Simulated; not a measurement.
The relaxed structure here is a generated cell of WS2: the first start was made by placing the elements on the sites of a structure type, and the end was not matched to a known phase here, so it may be hypothetical. Known forms of WS2 include space group No. 194.

One stationary structure of WS2. The numbers are results of r2SCAN (plane waves to 500 eV, PAW, scalar-relativistic), not measurements.

```
CELL_PARAMETERS angstrom
      0.00000     3.87635     5.06729
      2.23331     0.00000     5.06729
      2.23331     3.87635     0.00000
ATOMIC_POSITIONS crystal
  S  0.67247 0.32753 0.67247
  S  0.32753 0.67247 0.32753
  S  0.57753 0.92247 0.57753
  S  0.92247 0.57753 0.92247
  W  0.00000 0.00000 0.00000
  W  0.25000 0.25000 0.25000
```

Task: Find the space group and the Wyckoff positions (tolerance 0.01 Å).

Result: Space group Fddd, origin choice 1 (No. 70); a = 4.467 Å, b = 7.753 Å, c = 10.135 Å, α = β = γ = 90.00°

```csv
atom,site,symmetry,x,y,z
S,16f,.2.,0.0000,0.3275,0.0000
W,8a,222,0.0000,0.0000,0.0000
```

Task: Give the shortest distances between elements (the closest pairs, up to four, under 3.6 Å).

Result: S–S 2.54 Å; S–W 2.54 Å; W–W 3.38 Å.

```json
{
 "volume_per_atom": "14.62 Å³",
 "band_gap": "no gap (metallic)",
 "Density of states at the Fermi level": "about 0.78 states/eV/atom (0.05 eV Fermi–Dirac broadening, 13×13×13 k-mesh)"
}
```

No spin polarisation in the result.

The run could not lose the symmetry of its start, so the end can be a saddle point.
